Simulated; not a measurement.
NbRu:
```yaml
crystal:
  lattice:
    - [4.56250, 0.00000, 0.00000]
    - [0.00000, 3.03419, 0.00000]
    - [-1.52275, 0.00000, 6.70009]
  atoms:
    - { symbol: Nb, position: [0.69124, 0.00000, 0.32330] }
    - { symbol: Nb, position: [0.30876, 0.00000, 0.67670] }
    - { symbol: Nb, position: [0.00000, 0.00000, 0.00000] }
    - { symbol: Ru, position: [0.50000, 0.50000, 0.00000] }
    - { symbol: Ru, position: [0.20643, 0.50000, 0.34789] }
    - { symbol: Ru, position: [0.79357, 0.50000, 0.65211] }
```

Relaxed with PBEsol. Special points in fractions of this cell's reciprocal vectors: Γ (0.000, 0.000, 0.000); Z (0.000, 0.500, 0.000); D (0.000, 0.500, 0.500); B (0.000, 0.000, 0.500); A (-0.500, 0.000, 0.500); E (-0.500, 0.500, 0.500); C2 (-0.500, 0.500, 0.000); Y2 (-0.500, 0.000, 0.000).

Problem. List the band energies nearest the Fermi level at these points for PBEsol (plane waves, PAW).

Solution. In eV from the Fermi level; about four levels below and three above (degenerate sets whole), none deeper than 8.9 eV; points with the same levels are listed once.

| k | below | above |
|---|---|---|
| Γ | -1.45 -1.31 -1.12 -0.17 | 0.14 0.31 0.50 |
| Z | -1.35 -1.22 -1.04 -0.83 | 0.17 0.59 0.84 |
| D | -1.73 -1.33 -0.39 -0.36 | 0.08 0.55 0.67 |
| B | -1.19 -1.01 -0.83 -0.18 | 0.19 0.46 0.74 |
| A | -0.57 -0.45 -0.36 -0.34 | 0.03 0.67 0.88 |
| E | -1.34 -0.72 -0.49 -0.29 | 0.55 0.71 0.75 |
| C2 | -1.67 -1.03 -0.63 -0.31 | 0.22 0.59 0.65 |
| Y2 | -1.03 -0.90 -0.60 -0.28 | 0.07 0.31 1.03 |

Space group P2/m. The start of the workflow was typed in or built on a structure type; neither database checked (COD, Materials Project) lists it. COD files the formula under space group No. 123, 221, so this cell is another polymorph or a model. Whether it is the stable phase at ambient conditions was not checked. The cell was relaxed with PBEsol under the symmetry of its start; its stability against distortions is not shown here. No spin polarisation was allowed. Scalar-relativistic: spin–orbit coupling is off unless named, which matters more the heavier the elements.

Potentials: the earlier of the program's two PAW sets. The files were generated under PBE; for other functionals the program regenerates the frozen cores, and for LDA and PBEsol the local potential too.
